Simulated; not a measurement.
With LDA in a plane-wave PAW code, BiPt in the NiAs type structure (P6_3/mmc) relaxes to a = 4.328 Å, c = 5.452 Å. Its formation energy from the elements is -26 kJ/mol of atoms, with no fitted shifts.

Electronic character: metallic (no gap).

The bulk modulus is 131 GPa. The relaxed-ion elastic constants in GPa are C11 = 166, C12 = 117, C13 = 96.1, C33 = 242, C44 = 36.5. The elastic constants imply a Debye temperature near 182 K. The highest mode at Γ lies at 177 cm⁻¹.

The workflow started from a Materials Project entry (that database holds measured and hypothetical structures alike); the Crystallography Open Database files this formula in space group No. 194, but the cells were not matched. Its standing as an ambient phase is unchecked. The cell was relaxed with LDA under the symmetry of its start; of distortions, only those at the zone centre were tested. The run is not spin-polarised. As this level gives no gap, shear constants depend on the k-mesh and smearing (Fermi–Dirac, 0.1 eV here). As this level gives no gap, phonon frequencies hold no LO–TO term and depend on the k-mesh and smearing (Fermi–Dirac, 0.1 eV here). Axis ratios of metals converge slowly with the k-mesh, so a and c are less sure than the volume. The references are the lowest solids computed at this level, not always the standard phases. Spin–orbit coupling is left out wherever it is not named.

Potentials: the later of the program's two PAW sets.
